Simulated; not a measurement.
## Pressure against volume in NdBrO

The cell was found by a structure search, and a cell as deposited in COD relaxes into it.

Method: DFT PBE, scalar-relativistic, plane waves, PAW, and for the lanthanide a 4f-in-core norm-conserving potential. Plane waves to 660 eV, a 6×6×4 mesh through Γ for the 6-atom cell and 0.02 eV Gaussian smearing; no spin polarisation.

```xyz
6
Lattice="4.0008 0.0000 0.0000 0.0000 4.0008 0.0000 0.0000 0.0000 9.1724" Properties=species:S:1:pos:R:3 pbc="T T T"
Nd    2.0004    0.0000    7.9672
Nd    0.0000    2.0004    1.2052
Br    2.0004    0.0000    2.8716
Br    0.0000    2.0004    6.3008
O     0.0000    0.0000    0.0000
O     2.0004    2.0004    0.0000
```

The cell was set to several volumes, with shape and atoms relaxed at each where symmetry leaves them free. Pressure is positive in compression, and energies count from the lowest row.

| row | V (Å³/atom) | P (GPa) | ΔE (meV/atom) | gap on mesh (eV) |
| --- | --- | --- | --- | --- |
| 1 | 21.533 | 1.26 | 9.0 | 4.44 |
| 2 | 22.267 | 0.80 | 4.4 | 4.46 |
| 3 | 23.001 | ? | ? | ? |
| 4 | 23.735 | 0.19 | 0.4 | 4.61 |
| 5 | 24.469 | 0.02 | 0.0 | 4.64 |
| 6 | 25.203 | -0.08 | 0.1 | 4.63 |
| 7 | 25.937 | -0.10 | 0.5 | 4.63 |
| 8 | 26.916 | -0.11 | 1.0 | 4.64 |

Question: Find B = −V·ΔP/ΔV from rows 4 and 6 and from rows 1 and 2, and from the two its slope B′ and its value B0 at zero pressure.

Answer: Rows 4 and 6 give −(23.735 + 25.203)/2 × (-0.08 − (0.19))/(25.203 − 23.735) = 4.5 GPa at a mean pressure of 0.06 GPa. Rows 1 and 2 give −(21.533 + 22.267)/2 × (0.80 − (1.26))/(22.267 − 21.533) = 13.7 GPa at a mean pressure of 1.03 GPa. So B′ = (13.7 − 4.5)/(1.03 − (0.06)) = 9.48 and B0 = 4.5 − 9.48 × (0.06) = 3.9 GPa. A third-order Birch–Murnaghan fit to all the energies gives B0 = 3.4 GPa and B′ = 20.1.

Question: Estimate the pressure and energy of row 3.

Answer: From row 5, V0 = 24.469 × (1 + (0.02)/3.9) = 24.594 Å³/atom. Murnaghan's form P = (B0/B′)·[(V0/V)^B′ − 1] gives (3.9/9.48) × [(24.594/23.001)^9.48 − 1] = 0.36 GPa; the computed pressure is 0.44 GPa, so the estimate is off by -0.08 GPa. The work of compression from row 4, with the mean of the two pressures, gives ΔE = 0.4 + (0.36 + 0.19)/2 × (23.735 − 23.001)/160.2 × 1000 = 1.7 meV/atom (1 eV/Å³ = 160.2 GPa); the computed value is 1.7 meV/atom.

Question: Fit the gap against pressure through the other rows and estimate it at the computed pressure of row 3.

Answer: Over the 7 rows the mean pressure is 0.2829 GPa and the mean gap is 4.579 eV. The sums of products of deviations are S_xx = 1.733 and S_xy = -0.2783, so the slope is -0.2783/1.733 = -0.1606 (r = -0.97, rms misfit 0.02 eV). At 0.44 GPa the line gives 4.579 + (-0.1606) × (0.44 − 0.2829) = 4.55 eV. The computed value is 4.54 eV, so the line is off by +0.01 eV, less than the largest miss among the fitted rows (0.04 eV).

No dispersion correction is applied, so the spacing and binding between layers, chains or molecules are poorly described. Kohn–Sham gaps at this level usually fall short of measured ones. All volumes keep the k mesh of the relaxed cell. A later test with randomly moved atoms came back to the same energy, though modes that don't fit the test's cell weren't probed.

The lanthanide is trivalent by construction, without f bands, f moments or other valences.

Wall time of the runs with 6 atoms in the input, where recorded: PBE fixed-volume relaxation (7 runs), 73 s to 1.8 min each; PBE cell relaxation (4 runs), 59 s to 1.8 min each. They ran on one thread of Arm Neoverse V2. Launch command: `dft run input.yaml --threads 1 --pin off --max-ram 2816MiB --backend cpu --events-out ev --progress --plain --runs-dir out`. The times give a sense of scale, and aren't a controlled comparison. The hosts were shared with other jobs. The program was a development build.
